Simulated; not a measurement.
A: Mg2Si (antifluorite type, space group Fm-3m), a = 6.3647 Å, b = 6.3647 Å, c = 6.3647 Å, α = 90.00°, β = 90.00°, γ = 90.00°
B: BaF$_{2}$ (fluorite), a = b = c = 6.2464 Å, α = β = γ = 90.00°
C: SrO (rock salt), a = b = c = 5.195 Å, α = β = γ = 90.00°
D: MgO (rock salt), a = b = c = 4.254 Å, α = β = γ = 90.00°
E: CsSnBr3 (cubic perovskite), a = b = c = 5.896 Å, α = β = γ = 90.00°

Scan: energy over volume and axial ratio (atoms clamped). All come from one method, each on a k mesh of its own. All were relaxed with their symmetry unable to fall. CsSnBr3 was held in its cubic perovskite phase, which it takes at about room temperature and above; on cooling it distorts.

Task: Rank these by shear modulus C′ = (C11 − C12)/2 (fitted) (lowest first), as PBE (plane waves to 420 eV, PAW, scalar-relativistic) gives it.

Result: E (18 GPa), B (25 GPa), A (46 GPa), C (56 GPa), D (89 GPa)

(A scan under strain: stresses follow from slopes of the energy per volume, elastic moduli from its curvatures.)
